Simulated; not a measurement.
Stress against strain in LaHg₂

```xyz
3
Lattice="4.9580 0.0000 0.0000 -2.4790 4.2938 0.0000 0.0000 0.0000 3.6400" Properties=species:S:1:pos:R:3 pbc="T T T"
La    0.0000    0.0000    0.0000
Hg    0.0000    2.8625    1.8200
Hg    2.4790    1.4313    1.8200
```

Atoms are numbered in the order listed.

The geometry is COD entry 1523851, unchecked; take it as a test cell.

No spin–orbit coupling, which matters for the heavy atoms here.

All numbers below come from DFT, LDA, all-electron LAPW, scalar-relativistic.

Sampling and basis: a Γ-centred 8×8×9 k mesh, Fermi–Dirac smearing of 0.08 eV, basis error target 1 meV/atom, no spin polarisation.

The strain is applied along the Cartesian axes of the cell as listed (the other components stay zero). Fractional coordinates are held (clamped ions).

σ is the change of stress from the unstrained cell, whose pressure is -3.00 GPa (positive in compression); in σ tension is positive, so slopes are stress–strain coefficients at that pressure. In a metal the k mesh adds noise.

Only quantities that a quadratic follows smoothly over the whole series are listed; rougher ones are left out.

```
εxx = εyy  σzz (GPa)  σxx (GPa)
  -0.0200      -1.72      -4.05
   0.0000       0.00       0.00
   0.0100       0.67       1.66
   0.0200       1.24       3.09
```

Question: Fit the series and read off the stiffness at zero strain.

Answer: Least-squares fits y = p0 + p1 x + p2 x² to the rows give σzz (GPa): p1 = 73.9, p2 = -590; σxx (GPa): p1 = 178, p2 = -1200. So C13 + C23 = 74 GPa and C11 + C12 = 178 GPa, for these axes.

Question: One run, at εxx = εyy = -0.0100, is withheld. Predict its row.

Answer: The fits give -0.80, -1.91; the run gave -0.79, -1.89.

Time and hardware: 5 timed runs behind this (inputs of 3 atoms) needed 68 s to 3 min of wall time each (median 78 s), on one thread of Arm Neoverse V1 or Arm Neoverse V2. Launch command: `dft run input.yaml --threads 1 --pin off --max-ram 4096MiB --backend cpu --events-out ev --progress --plain --runs-dir out`. The hosts were shared with other jobs. The program was a development build.
